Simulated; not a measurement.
Problem. CaI2 (CdI2 type, P-3m1) is relaxed with DFT-PBE+D3(BJ) with PAW potentials. What lattice parameters of the conventional cell result?

Solution. a = 4.433 Å, c = 6.923 Å.

Problem. Give the free coordinates with the occupied sites.

Solution. In one choice of origin and axes:

| atom | site | symmetry | x | y | z |
|---|---|---|---|---|---|
| Ca | 1a | -3m. | 0.0000 | 0.0000 | 0.0000 |
| I | 2d | 3m. | 0.3333 | 0.6667 | 0.2574 |

Problem. Is it a metal or does it have a gap at this level?

Solution. A gap of 3.42 eV, indirect.

The workflow started from a Materials Project entry (that database holds measured and hypothetical structures alike); the Crystallography Open Database files this formula in space group No. 164, but the cells were not matched. Its standing as an ambient phase is unchecked. Symmetry was held in the PBE+D3(BJ) relaxation; phonons on a q-mesh show no instability. Spin–orbit coupling is left out wherever it is not named.

Potentials: the later of the program's two PAW sets.
